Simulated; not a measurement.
CmSi3 in the AuCu3-type structure

The computed numbers are results of PBE+U (U_eff = 2 eV on Cm 5f), scalar-relativistic (collinear spin) in a plane-wave PAW code at 420 eV, Γ-centred 8×8×4 mesh, 0.05 eV Gaussian smearing. The datasets are the program's generated set soft_2.

```xyz
8
Lattice="4.1424 0.0000 0.0000 0.0000 4.1424 0.0000 0.0000 0.0000 8.2847" Properties=species:S:1:pos:R:3 pbc="T T T"
Cm    0.0000    0.0000    0.0000
Si    0.0000    2.0712    2.0712
Si    2.0712    2.0712    0.0000
Si    2.0712    0.0000    2.0712
Cm    0.0000    0.0000    4.1424
Si    0.0000    2.0712    6.2135
Si    2.0712    2.0712    4.1424
Si    2.0712    0.0000    6.2135
```

The structure was built from a prototype; whether the compound forms in it isn't claimed.

Magnetic state: antiferromagnetic, site spin moments Cm 6.56, -6.56; Si -0.07, 0.07 μB.

The run above is the reference. The same cell was run again with other input settings; several of them aren't fit for production, so the rows show the settings' effect and aren't properties of the material.

```tsv
keys changed	outcome	ΔE (meV/atom)	P (GPa)	gap on the mesh (eV)	cell moment (μB)	largest force component (eV/Å)	SCF iterations	rough core-seconds	new warnings
none (reference)	converged	0.0	0.0	metal	0.00	0.000	–	–	–
kpoints.mp_grid.shift: [0.5, 0.5, 0.5]; scf.occupations.width: 0.05 → null; scf.occupations.method: "gaussian" → "tetrahedron"	converged	8.4	0.0	metal	0.00	0.000	13	24	band table not solved further; tetrahedron derivatives may miss energy slope
kpoints.mp_grid.grid: [8, 8, 4] → [6, 6, 3]	converged	15.2	0.5	metal	0.00	0.000	9	23	other magnetic order
basis.ecutwfc: 420 → "350 eV"	converged	7.9	0.0	metal	0.00	0.000	9	40	cutoff below recommended
scf.n_extra_bands: 4; scf.occupations.width: 0.05 → null; scf.occupations.method: "gaussian" → "tetrahedron"; hamiltonian.hubbard: {"sites": [{"species": "Cm", "l": "f", "u_eff": 2.0}]} → {"sites": [{"species": "Cm", "l": "f", "u_eff": 1.0}], "double_counting": "amf"}	converged	–	-3.0	metal	0.00	0.000	15	40	band table not solved further; tetrahedron derivatives may miss energy slope
scf.algorithm: "direct_min"; scf.mixing.preconditioner: "kerker"	converged	0.0	0.0	metal	0.00	0.000	9	190	–
scf.algorithm: "density_mixing"	converged	0.0	0.0	metal	0.00	0.000	9	40	–
```

These changes also left energy (to 0.1 meV/atom), pressure, gap, moment and forces as in the reference: scf.initial_density.chi_scale: 0.1.

ΔE is the energy with the smearing extrapolated to zero. It is left out where the change alters the Hamiltonian or the spin treatment. The varied runs start from atomic densities (corrected by the program's trained start where that serves), with the default search for lower states unless a row changes it, while the reference went on from a saved state, so a magnet may end in another state whatever the setting.

(1) What happens with these changes: scf.occupations.method: "gaussian" → "cold"; scf.occupations.width: 0.05 → 0.01; kpoints.mp_grid.shift: [0.5, 0.5, 0.5]?

(2) What happens with these changes: hamiltonian.xc: "pbe" → "pbesol"?

Answers:

(1) outcome converged, ΔE (meV/atom) 8.7, P (GPa) 0.0, gap on the mesh (eV) metal, cell moment (μB) 0.00, largest force component (eV/Å) 0.000, SCF iterations 10, rough core-seconds 24.

(2) outcome converged, P (GPa) -3.9, gap on the mesh (eV) metal, cell moment (μB) 0.00, largest force component (eV/Å) 0.000, SCF iterations 9, rough core-seconds 50.

Around-mean-field double counting counts from each spin's mean occupation, so it hardly shifts a half-filled, fully polarised shell: those rows don't show that a U is idle.

Of the reference: Scalar-relativistic only: spin–orbit splittings of the heavy atoms' levels are missing. The run wasn't fully tested for a lower electronic state. Site moments are of spin, integrated over atomic spheres.

Hardware used for the timed runs behind this: 2 threads of Arm Neoverse V1. The hosts were shared, and the program was a development build.
